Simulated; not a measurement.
Cu₃N (ReO3 type, space group Pm-3m)

```yaml
crystal:
  lattice:
    - [3.78721, 0.00000, 0.00000]
    - [0.00000, 3.78721, 0.00000]
    - [0.00000, 0.00000, 3.78721]
  atoms:
    - { symbol: N, position: [0.00000, 0.00000, 0.00000] }
    - { symbol: Cu, position: [0.50000, 0.00000, 0.00000] }
    - { symbol: Cu, position: [0.00000, 0.00000, 0.50000] }
    - { symbol: Cu, position: [0.00000, 0.50000, 0.00000] }
```

The slice is a {210} plane (indices of the conventional cell) through the point (0.500, 0.000, 0.000) (fractional), spanned by u = [100] and v = [021] in vectors of this cell: u (3.79 Å) and v (8.47 Å, at 90° to u). It covers one period; positions are fractions (u, v).

All values below come from r2SCAN (plane waves to 500 eV, PAW, scalar-relativistic). k mesh 9×9×9. Near the nuclei the fields are pseudised (PAW); where an atom keeps semicore shells as valence, they peak there. Cu3N is run without spin polarisation. Cu3N was relaxed with its symmetry unable to fall.

Problem. Around which element is the density of the lowest conduction band (whole band as if filled, smooth part) largest on this plane?

Solution. N. Mean over a disc round each atom, of radius 0.45 times the shortest bond: N 0.119, Cu 0.015 e/Å³.

Problem. Around which element is the density of the highest valence band (whole band, smooth part) largest on this plane?

Solution. N. Mean over a disc round each atom, of radius 0.45 times the shortest bond: N 0.090, Cu 0.024 e/Å³.

Problem. Sketch the valence electron density on this plane as a map.

Solution. 
```tsv
v \ u	0.00	0.15	0.31	0.46	0.62	0.77	0.92
0.96	1.5	0.4	0.0	0.5	0.3	-0.2	1.2
0.86	-0.8	-0.9	-0.7	-0.4	-0.5	-0.8	-0.8
0.75	-1.4	-1.2	-0.8	-0.4	-0.6	-1.0	-1.4
0.64	-1.4	-1.3	-1.0	-0.7	-0.8	-1.1	-1.3
0.54	-1.2	-0.9	0.0	1.4	0.8	-0.6	-1.1
0.43	-1.2	-1.0	-0.4	0.5	0.2	-0.8	-1.2
0.32	-1.4	-1.3	-1.0	-0.8	-0.9	-1.2	-1.4
0.21	-1.3	-1.2	-0.7	-0.2	-0.4	-1.0	-1.3
0.11	-0.3	-0.6	-0.5	-0.2	-0.3	-0.7	-0.4
0.00	1.8	0.6	0.1	0.5	0.4	-0.1	1.5
```

Values: log₁₀ of the valence density in e/Å³. The scale is logarithmic, as a density can span decades between atoms and voids.
